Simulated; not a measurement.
YWN$_{3}$ (space group R3c)

```
CELL_PARAMETERS angstrom
      2.74516     1.58492     4.48502
     -2.74516     1.58492     4.48502
      0.00000    -3.16984     4.48502
ATOMIC_POSITIONS crystal
  Y  0.26502 0.26502 0.26502
  Y  0.76502 0.76502 0.76502
  W  0.50649 0.50649 0.50649
  W  0.00649 0.00649 0.00649
  N  0.15623 0.73119 0.32275
  N  0.73119 0.32275 0.15623
  N  0.32275 0.15623 0.73119
  N  0.82275 0.23119 0.65623
  N  0.65623 0.82275 0.23119
  N  0.23119 0.65623 0.82275
```

The slice is a (1 -1 0 2) plane (indices of the conventional cell) through the point (0.823, 0.231, 0.656) (fractional), spanned by u = [1 0 -1] and v = [010] in vectors of this cell: u (5.49 Å) and v (5.49 Å, at 90° to u). It covers one period; positions are fractions (u, v).

These are LDA (plane waves to 420 eV, PAW, scalar-relativistic) values and carry that method's errors. k mesh 8×8×8. These are valence fields of a PAW run, semicore shells included where kept as valence: close to a nucleus they are smooth pseudo fields. Spin-orbit coupling is left out, though W is heavy. This structure of YWN3 comes from the Materials Project and wasn't matched to a measured cell, so whether it has been observed is unchecked. YWN3 is run without spin polarisation. YWN3 was relaxed with its symmetry unable to fall.

### Question
Sketch the electrostatic potential energy of an electron, from the cell's mean on this plane as a map.

### Answer
```
|xxxxx33000xxxxxxx00004689986xxxx|
|xxxxx5420000xxxx000025789987xxxx|
|xxxx5664000000000001467899975xxx|
|xxx578753000000000146788998864xx|
|45678887532000001246788888876544|
|45678888765432334567888877654444|
|24578888877665666788888765321001|
|00356889988877788899987642000000|
|00025789999888999999886410000000|
|0000367898888899999987520000xxxx|
|x00015777766678999998630000xxxxx|
|xx0004664xxxxx689998752000xxxxxx|
|xx000342xxxxxxx7899874100xxxxxxx|
|xx00023xxxxxxxx4799864000xxxxxxx|
|xx00021xxxxxxxxx789864100xxxxxxx|
|xx00021xxxxxxxxx7898751000xxxxxx|
|x000132xxxxxxxxx7998753000xxxxxx|
|0000354xxxxxxxx4799986410000xxxx|
|00025663xxxxxxx68999875300000000|
|001467774xxxxx578999887530000000|
|02467888754344567888888754200000|
|45678888765444455678888876543233|
|67788887653210012456788887766556|
|88899876420000000025688998888778|
|99998864100000000002578999999888|
|888987520000xxxx0000367899999988|
|66777640000xxxxxx000147899999876|
|xxx5653000xxxxxxxx000368999986xx|
|xxxx44200xxxxxxxxx00025789986xxx|
|xxxxx3100xxxxxxxxx0002578987xxxx|
|xxxxx2100xxxxxxxxx0002578986xxxx|
|xxxxx22000xxxxxxxx0003578985xxxx|
```
Scale: ten equal steps from 4.00 (start of '0') to 12.30 (end of '9'), in the order '0123456789'. Values: electrostatic potential energy of an electron, from the cell's mean, in eV. The map has 32 points along u (one character each, u = 0 at the left) and 32 along v (v = 0 in the bottom row). Points within 0.8 Å of a nucleus are blanked (x), as the pseudised field means little there. Values under 4 eV are set to 4. The zero, the cell's mean, hangs on the PAW cores.
